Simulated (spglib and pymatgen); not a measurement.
Ba(ZnAs)2 structure problem

A powder of Ba(ZnAs)2 is tetragonal.

Simulated powder pattern, Fe Kα, λ = 1.93735 Å (kinematic, ideal powder, no thermal factors, no anomalous dispersion; the 18 strongest lines at most, above 1 %, up to 2θ = 90°):

```tsv
2θ (°)	I/Imax (%)
16.35	3.7
28.52	2.6
33.05	7.9
37.08	100
38.96	13
42.52	61
50.51	21
52.00	14
56.28	41
65.58	35
66.84	4.5
69.34	34
69.35	9.3
78.99	13
82.51	2.0
83.67	14
86.01	2.4
```

**Question.** Index the lines and give the lattice centring and cell parameters.

**Answer.** Centring I, a = b = 4.1076 Å, c = 13.6220 Å, α = β = γ = 90.00°. Lines: 16.35° (002), 28.52° (101), 33.05° (004), 37.08° (103), 38.96° (110), 42.52° (112), 50.51° (105)+(006), 52.00° (114), 56.28° (200), 65.58° (116), 66.84° (204)+(107), 69.34° (213), 69.35° (008), 78.99° (215)+(206), 82.51° (118), 83.67° (220), 86.01° (109). The structure behind the pattern has space group I4/mmm (No. 139); the lines alone need not fix it.

Structure: Materials Project mp-570198, relaxed with DFT. (spglib and pymatgen; tolerance 0.01 Å.)
